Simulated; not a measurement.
CuI (wurtzite), relaxed with PBE (plane waves, PAW): a = b = 4.2880 Å, c = 7.0559 Å, α = β = 90.00°, γ = 120.00°.

```
Quantity                         Value
-------------------------------  -----
gap (eV)                          1.14
ΔH_f (eV/atom)                   -0.14
B₀ by P(V) fit (GPa)              38.6
electron conductivity mass (mₑ)   0.15
```

Question: The same phase is relaxed and computed with PBEsol in the same code. What are the cell and these values now?

Answer: a = b = 4.1870 Å, c = 6.8976 Å, α = β = 90.00°, γ = 120.00°.

* **gap (eV)**: 1.22
* **ΔH_f (eV/atom)**: -0.11
* **B₀ by P(V) fit (GPa)**: 49.0
* **electron conductivity mass (mₑ)**: 0.14

Not the usual ambient phase: CuI, wurtzite. All cells were relaxed under the symmetry of their starts (and spin orders); stability against distortions was not tested throughout. Rows with no word on spin ran without spin polarisation. Scalar-relativistic: spin–orbit coupling is off unless named, which matters more the heavier the elements.

Potentials: the later of the program's two PAW sets.

The program is a plane-wave DFT code.

Formation energies count from the lowest solids of the elements computed at the same level, not from gases.
